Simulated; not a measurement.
**How far is this Ti₃B₄ from the hull?**

All numbers below come from an electronic-structure code, DFT PBE, scalar-relativistic, plane waves, PAW. Settings: cutoff 420 eV, Γ-centred meshes spaced at most about 0.3 Å⁻¹, and about 0.25 Å⁻¹ or finer for metals (2π included), Gaussian smearing. No spin polarisation.

Energies over the elements count from the elements' standard structures at the same level, with no fitted energy shifts.

These are static total energies at zero pressure.

The competitors are the elements and 5 reference phases of this chemical system (from databases or known types: Ti2B, Ti3B, Ti3B4, TiB, TiB2), relaxed at the same level; other known phases may be missing.

The candidate was reached from: random cell.

```
Ti B
1.0
    -2.60317    2.60317    2.63721
     2.60317   -2.60317    2.63721
     2.60317    2.60317   -2.63721
Ti B
3 4
Direct
  0.75000 0.25000 0.50000
  0.25000 0.75000 0.50000
  0.50000 0.50000 0.00000
  0.16980 0.16980 0.33960
  0.83020 0.83020 0.66040
  0.16980 0.83020 0.00000
  0.83020 0.16980 0.00000
```

Q: Where does it stand against these competitors?

A: Not the lowest form: another structure of the same formula lies lower. Its formation energy is -0.467 eV/atom. The lowest competing phase at this composition is this:

```
phase    space group             source  share of atoms  ΔE_f (eV/atom)
Ti3B4  Immm (No. 71)  Materials Project          1.0000          -0.942
```

The candidate lies 0.47 eV/atom above this phase. The candidate matches no cell in the subsets of the Crystallography Open Database and the Materials Project at hand. The margin is far too high for a likely synthesis. It holds B–B units of three or more atoms (shortest 1.77 Å).
